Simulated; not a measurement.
A starting guess for CaB6:

```
CELL_PARAMETERS angstrom
      4.14500     0.00000     0.00000
      0.00000     4.14500     0.00000
      0.00000     0.00000     4.14500
ATOMIC_POSITIONS crystal
  Ca 0.50000 0.50000 0.50000
  B  0.00000 0.00000 0.29300
  B  0.00000 0.00000 0.70700
  B  0.29300 0.00000 0.00000
  B  0.70700 0.00000 0.00000
  B  0.00000 0.29300 0.00000
  B  0.00000 0.70700 0.00000
```

### Question
What pressure and largest force component does plane-wave PAW PBE find here?

### Answer
2.2 GPa and 1.37 eV/Å.

### Question
Cell and atoms are relaxed under the start's symmetry. What changes?

### Answer
The volume grows by 0.1 % and the energy changes by -13 meV/atom; space group Pm-3m. Structure at the end of this first relaxation, on a coarse k-mesh:
```
CELL_PARAMETERS angstrom
      4.14665     0.00000     0.00000
      0.00000     4.14665     0.00000
      0.00000     0.00000     4.14665
ATOMIC_POSITIONS crystal
  Ca 0.50000 0.50000 0.50000
  B  0.00000 0.00000 0.29837
  B  0.00000 0.00000 0.70163
  B  0.29837 0.00000 0.00000
  B  0.70163 0.00000 0.00000
  B  0.00000 0.29837 0.00000
  B  0.00000 0.70163 0.00000
```

The PBE relaxation kept the symmetry of its start.

Potentials: the later of the program's two PAW sets.
